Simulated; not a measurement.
An input:

Input:
```yaml
crystal:
  lattice:
    - [0.0, 6.6986922809, 11.8812513805]
    - [2.8180831459, 0.0, 11.8812513805]
    - [2.8180831459, 6.6986922809, 0.0]
  atoms:
    - { symbol: Rb, position: [0.8205970317, 0.8205970317, 0.1794029683] }
    - { symbol: Rb, position: [0.1794029683, 0.1794029683, 0.8205970317] }
    - { symbol: Rb, position: [0.4294029683, 0.4294029683, 0.0705970317] }
    - { symbol: Rb, position: [0.0705970317, 0.0705970317, 0.4294029683] }
    - { symbol: Nb, position: [0.25, 0.25, 0.25] }
    - { symbol: Nb, position: [0.0, 0.0, 0.0] }
    - { symbol: Cu, position: [0.75, 0.75, 0.75] }
    - { symbol: Cu, position: [0.5, 0.5, 0.5] }
    - { symbol: Se, position: [0.7044338612, 0.4102107618, 0.0901245499] }
    - { symbol: Se, position: [0.4102107618, 0.7044338612, 0.7952308271] }
    - { symbol: Se, position: [0.7952308271, 0.0901245499, 0.4102107618] }
    - { symbol: Se, position: [0.0901245499, 0.7952308271, 0.7044338612] }
    - { symbol: Se, position: [0.5455661388, 0.8397892382, 0.1598754501] }
    - { symbol: Se, position: [0.8397892382, 0.5455661388, 0.4547691729] }
    - { symbol: Se, position: [0.4547691729, 0.1598754501, 0.8397892382] }
    - { symbol: Se, position: [0.1598754501, 0.4547691729, 0.5455661388] }
kpoints:
  mp_grid: { grid: [6, 6, 6] }
  band_path:
    path:
      - [[0.0, 0.0, 0.0], [0.5, 0.0, 0.5], [1.0, 0.5, 0.5], [0.5, 0.5, 0.0], [0.0, 0.0, 0.0], [0.0, 0.308309808, 0.308309808]]  # Γ-Y-T-Z-Γ-Σ_0
      - [[1.0, 0.691690192, 0.691690192], [1.0, 0.5, 0.5]]  # U_0-T
      - [[0.5, 0.0, 0.5], [0.5, 0.2198191238, 0.7198191238]]  # Y-C_0
      - [[0.5, 0.7801808762, 0.2801808762], [0.5, 0.5, 0.0]]  # A_0-Z
      - [[0.0, 0.0, 0.0], [0.5, 0.5, 0.5]]  # Γ-L
      - [VBM, CBM]
    npoints: 7
basis: { xc_grid: 2 }
hamiltonian:
  xc: lda
  pseudopotentials: { kind: paw }
scf:
  n_extra_bands: 32
  convergence: { dr2_threshold: 0.0000000001 }
  occupations: { method: fixed }
checkpoint: { write: static.run }
output:
  forces: true
  stress: true
  eigenvalues: true
  cutoff_correction: 700 eV
  dos:
    e_range: [-15.0, 12.0]
    de: 0.05
    nscf_kmesh: { grid: [8, 8, 8] }
    projected: { site_lists: { cell: [Cu, Nb, Rb, Se] } }
```

Question: How many symmetry operations and irreducible k-points will the run report?

Answer: 8 operations, 46 of 216 k-points.

Question: With a cutoff of 420 eV, how many plane waves at Γ?

Answer: 8757.

It took about 30 core-minutes (a rough figure) on shared server cores.

Space group Fddd. The workflow started from a Materials Project entry (that database holds measured and hypothetical structures alike); the Crystallography Open Database files this formula in space group No. 70, but the cells were not matched. Its standing as an ambient phase is unchecked. Symmetry was held in the LDA relaxation; its stability against distortions is not shown here. No spin polarisation was allowed.

Potentials: the later of the program's two PAW sets.

The program is a plane-wave DFT code.
